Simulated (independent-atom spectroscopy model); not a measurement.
## LaNi₂B₂C: calculated X-ray and electron spectroscopy data

Density 6.869 g/cm³ (from a DFT-relaxed cell); formula mass 290 g/mol; mass fractions La 47.9 %, Ni 40.5 %, B 7.5 %, C 4.1 %.

**X-ray fluorescence.** Calculated with the Sherman equation for a thick sample under monochromatic light: primary fluorescence only, ideal detector. Only a fixed set of main lines is modelled (Kα, Kβ; from Sc Lℓ, Lη, Lα, Lβ1-4,6,15, Lγ1-3; from Gd Mα and Mβ, which are rough), and Siegbahn partners within 80 eV are merged at their weighted mean. Lines under 1 keV or 0.3 % are left out.

Conditions: 20.216 keV photons, incidence 45°, take-off 45° from the surface.

```
energy (keV)  assignment  relative intensity  depth (μm)
       4.121       La Lℓ                0.34         2.9
       4.649    La Lα1,2                11.6         3.9
       5.042      La Lβ1                 8.3         4.7
       5.062      La Lβ4                 2.0         4.7
       5.143      La Lβ3                 3.2         4.9
       5.384   La Lβ2,15                 2.6         5.4
       5.792      La Lγ1                0.95         3.2
       6.069    La Lγ2,3                0.72         2.8
       7.472    Ni Kα1,2               100.0         4.1
       8.265    Ni Kβ1,3                17.0         5.1
```

The depth is the 1/e sampling depth of each line in this geometry.

**Photon attenuation.** Mixture-rule values, computed from tabulated elemental coefficients (Elam et al. 2002): photoabsorption, coherent and incoherent scattering.

```tsv
hν (keV)	μ/ρ (cm²/g)	half-value layer (mm)	photo (%)	coherent (%)	incoherent (%)
5	197.6	0.00511	98.1	1.8	0.0
8.048	186.5	0.00541	98.6	1.3	0.0
20	28.02	0.0360	96.3	3.3	0.4
20.6	25.85	0.0390	96.2	3.4	0.4
30	9.257	0.109	93.1	5.7	1.3
59.54	5.026	0.201	93.9	3.6	2.5
76.9	2.566	0.393	90.6	4.6	4.8
200	0.2808	3.59	55.0	7.6	37.4
511	0.09197	11.0	13.4	3.9	82.8
643	0.07845	12.9	9.0	2.9	88.1
```

**Photoelectron survey.** Simulated without chemical shifts from Dirac-Slater cross sections, dipole angular factors and TPP-2M paths; analyser transmission is flat. The TPP-2M gap parameter is set to 0, which shortens the paths if the solid is an insulator. At this photon energy non-dipole terms are ignored and TPP-2M is extrapolated. Listed are full shells bound by more than 14 eV, with kinetic energy above 150 eV and area above 1 % of the strongest (a doublet is listed only if both partners pass the cuts on binding and kinetic energy, and then whole if its stronger partner passes 1 %); Auger lines and the 2s levels of N, O and F are left out, and shallow levels are bands in real solids.

Conditions: photon energy 5414.7 eV, 45° between source and analyser.

```csv
binding energy (eV),assignment,relative intensity
16.8,La 5p3/2,3.8
19.3,La 5p1/2,2.2
34.3,La 5s,2.6
66.2,Ni 3p3/2,10.6
68.0,Ni 3p1/2,5.7
102.5,La 4d5/2,12.8
105.3,La 4d3/2,9.2
110.8,Ni 3s,14.2
188.0,B 1s,2.1
196.0,La 4p3/2,24.3
205.8,La 4p1/2,13.7
274.7,La 4s,13.2
284.2,C 1s,2.3
836.0,La 3d5/2,63.2
852.7,Ni 2p3/2,74.4
853.0,La 3d3/2,45.1
870.0,Ni 2p1/2,39.8
1008.6,Ni 2s,83.3
1128.0,La 3p3/2,100.0
1209.0,La 3p1/2,55.1
1362.0,La 3s,45.3
```

**Electron-excited X-ray lines.** Calculated thin-foil intensities (RBEB ionisation, xraylib yields and rates) for an ideal detector. Only a fixed set of main lines is modelled (Kα, Kβ; from Sc Lℓ, Lη, Lα, Lβ1-4,6,15, Lγ1-3; from Gd Mα and Mβ, which are rough), and Siegbahn partners within 80 eV are merged at their weighted mean. Lines under 0.5 % are left out.

Conditions: 100 keV beam, spectrum up to 10 keV.

```
energy (keV)  assignment  relative intensity
       0.183     B Kα1,2                33.9
       0.277     C Kα1,2                21.9
       0.743       Ni Lℓ                 7.4
       0.760       Ni Lη                 1.9
       0.851    Ni Lα1,2               100.0
       0.868      Ni Lβ1                27.5
       0.940    Ni Lβ3,4                 5.3
       4.121       La Lℓ                 1.8
       4.529       La Lη                0.57
       4.649    La Lα1,2                46.5
       5.042      La Lβ1                20.5
       5.062      La Lβ4                 3.1
       5.143      La Lβ3                 4.8
       5.384   La Lβ2,15                 7.6
       5.792      La Lγ1                 3.4
       6.069    La Lγ2,3                 1.9
       7.472    Ni Kα1,2                93.6
       8.265    Ni Kβ1,3                12.7
```
